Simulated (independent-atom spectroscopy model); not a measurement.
Model calculation of the angle-resolved photoelectron peak ratio of a uniform film on a substrate, with effective attenuation lengths from TPP-2M inelastic mean free paths (nominal band gaps) corrected for elastic scattering by the single-scattering albedo, Dirac-Hartree-Slater cross sections, magic-angle geometry in the dipole approximation. Angles are from the surface normal. Film Be (1.71 g/cm³) on Si (2.33 g/cm³), photon energy 1486.7 eV, peaks Be 1s (film) and Si 2s (substrate).

Attenuation lengths: 3.11 nm for the film peak in the film, 3.03 nm for the substrate peak in the film and 2.75 nm in the substrate.

Question: The model is R = R∞·[1 − exp(−d/(L_f cos θ))]/exp(−d/(L_s cos θ)), with L_f and L_s the lengths of the film and substrate peaks in the film, and R∞ = 0.5234 the ratio of the two bulk signals. How thick is the film?

| emission angle (°) | film/substrate ratio |
| --- | --- |
| 0 | 0.621 |
| 10 | 0.635 |
| 20 | 0.681 |
| 30 | 0.770 |
| 40 | 0.934 |
| 45 | 1.06 |
| 50 | 1.25 |
| 55 | 1.54 |

Answer: d = 2.4 nm. At normal emission 1 − exp(−d/L_f) = 0.538 and exp(−d/L_s) = 0.453, which gives R ≈ 0.621.
